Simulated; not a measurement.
Starting cell, HgF2 (fluorite):

```
CELL_PARAMETERS angstrom
      0.00000     5.45310     5.45310
      2.72655     0.00000     2.72655
      2.72655     2.72655     0.00000
ATOMIC_POSITIONS crystal
  Hg 0.00000 0.00000 0.00000
  Hg 0.50000 0.00000 0.00000
  F  0.37500 0.75000 0.75000
  F  0.87500 0.75000 0.75000
  F  0.12500 0.25000 0.25000
  F  0.62500 0.25000 0.25000
```

The atoms are displaced by Q × the pattern below (from a DFPT mode at L = (0.5, 0.0, 0.0), largest move 1; Q in Å), at fixed cell. It is one choice among 2 degenerate patterns. (q is in reciprocal vectors of the primitive cell; the cell shown is doubled to hold the pattern.)

| atom | x | y | z |
|---|---|---|---|
| F3 | -0.285 | 0.520 | -0.805 |
| F4 | 0.285 | -0.520 | 0.805 |
| F5 | -0.285 | 0.520 | -0.805 |
| F6 | 0.285 | -0.520 | 0.805 |

Atoms not listed stay in place.

Level of theory: LDA (plane waves to 420 eV, PAW, scalar-relativistic). k mesh 5×10×10 (Γ-centred), Fermi-Dirac smearing 0.05 eV. HgF2 was relaxed with its symmetry unable to fall. Spin-orbit coupling is left out, though Hg is heavy.

```
Q (Å)   −dE/dQ from forces (eV/Å)
------  -------------------------
-0.280                        ___
-0.233                      2.707
-0.187                      2.124
-0.140                      1.579
-0.093                      1.050
-0.047                      0.525
0.000                       0.000
0.047                      -0.525
0.093                      -1.050
0.140                      -1.579
0.187                      -2.124
0.233                      -2.707
0.280                         ___
```

Problem. Some entries are withheld; supply them.

Solution. 
- -0.280, −dE/dQ from forces (eV/Å): 3.365
- 0.280, −dE/dQ from forces (eV/Å): -3.365

(A displaced cell: forces are minus the slopes of the energy, force constants its curvatures, and phonons follow from these.)
